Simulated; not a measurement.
SiGe$_{3}$:
```xyz
4
Lattice="3.9665 0.0000 0.0000 0.0000 3.9665 0.0000 0.0000 0.0000 5.5942" Properties=species:S:1:pos:R:3 pbc="T T T"
Si     0.0000     0.0000     0.0000
Ge     1.9833     0.0000     1.3655
Ge     1.9833     1.9833     2.7971
Ge     0.0000     1.9833     4.2287
```

Relaxed with PBEsol. Special points in fractions of this cell's reciprocal vectors: Γ (0.000, 0.000, 0.000); X (0.000, 0.500, 0.000); M (0.500, 0.500, 0.000); Z (0.000, 0.000, 0.500); R (0.000, 0.500, 0.500); A (0.500, 0.500, 0.500).

List the band energies nearest the valence-band maximum at these points for plane-wave PAW PBEsol.

In eV from the valence-band maximum; about four levels below and three above (degenerate sets whole), none deeper than 8.9 eV; points with the same levels are listed once.

```json
[
 {"k": "Γ", "below": "-3.06 -3.06 -0.06 0.00 0.00", "above": "0.59 0.61 0.90"},
 {"k": "X", "below": "-3.91 -3.81 -1.64 -1.34", "above": "1.88 2.20 4.61"},
 {"k": "M", "below": "-3.10 -3.03 -3.03 -2.96", "above": "0.41 0.59 0.59"},
 {"k": "Z", "below": "-2.17 -2.17 -1.89 -1.89", "above": "0.74 1.14 2.78"},
 {"k": "R", "below": "-1.55 -1.37 -1.33 -1.20", "above": "0.22 0.68 3.37"},
 {"k": "A", "below": "-3.98 -3.91 -3.91 -3.91", "above": "4.25 4.25 4.43"}
]
```

Space group P-4m2. The start of the workflow was typed in or built on a structure type; neither database checked (COD, Materials Project) lists it. Whether it is the stable phase at ambient conditions was not checked. The cell was relaxed with PBEsol under the symmetry of its start; of distortions, only those at the zone centre were tested. Scalar-relativistic: spin–orbit coupling is off unless named, which matters more the heavier the elements.

Potentials: the earlier of the program's two PAW sets. The files were generated under PBE; for other functionals the program regenerates the frozen cores, and for LDA and PBEsol the local potential too.
